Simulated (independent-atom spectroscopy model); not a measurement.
## X-ray reflectivity of Ga₂O₃ / Si

Model calculation of the specular X-ray reflectivity by Parratt recursion with Névot-Croce roughness and Henke factors; no beam divergence or background; θ is the grazing angle of incidence, not 2θ. Photon energy 8047.8 eV; layers from the top.

| layer | density (g/cm³) | thickness (nm) | roughness of its top (nm) |
| --- | --- | --- | --- |
| Ga₂O₃ | 5.08 | 17.1 | 0.28 |
| Si | 2.33 | substrate | 0.33 |

```csv
θ (°),log₁₀ R
0.1,-0.01
0.15,-0.01
0.2,-0.02
0.25,-0.04
0.3,-0.15
0.35,-0.62
0.4,-1.96
0.45,-1.47
0.5,-1.51
0.55,-2.00
0.6,-2.83
0.65,-2.40
0.7,-2.24
0.75,-2.45
0.8,-3.04
0.85,-3.39
0.9,-2.92
0.95,-2.84
1,-3.07
1.05,-3.66
1.1,-3.82
1.15,-3.38
1.2,-3.30
1.25,-3.53
1.3,-4.09
1.35,-4.22
1.4,-3.79
1.45,-3.69
1.5,-3.89
1.55,-4.43
1.6,-4.59
1.65,-4.15
1.7,-4.04
1.75,-4.21
1.8,-4.70
1.85,-4.93
1.9,-4.50
1.95,-4.35
2,-4.49
2.05,-4.94
2.1,-5.25
2.15,-4.83
2.2,-4.65
2.25,-4.76
2.3,-5.15
2.35,-5.54
2.4,-5.15
2.45,-4.94
2.5,-5.01
2.55,-5.36
```

The reflectivity stays below one half from 0.35° on. Away from its ends the grid shows 9 minima deeper than 0.02 in log₁₀ R, and log₁₀ R is -5.4 at 2.55°.
